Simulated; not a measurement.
Ba (bcc (W type)), relaxed and computed with several functionals (plane waves, PAW).

```json
[
 {"functional": "LDA", "a (Å)": "4.751"},
 {"functional": "PBEsol", "a (Å)": "4.876"},
 {"functional": "r²SCAN", "a (Å)": "5.071"},
 {"functional": "PBE", "a (Å)": "[?]"}
]
```

Question: What belongs in the gaps?

Answer: 
- PBE, a (Å): 5.020

Relaxed far from the usual cell of the phase: Ba, bcc (W type) with LDA. All cells were relaxed under the symmetry of their starts (and spin orders); stability against distortions was not tested throughout. Scalar-relativistic: spin–orbit coupling is off unless named, which matters more the heavier the elements.

Potentials: the earlier of the program's two PAW sets. The files were generated under PBE; for other functionals the program regenerates the frozen cores, and for LDA and PBEsol the local potential too.

The program is a plane-wave DFT code.
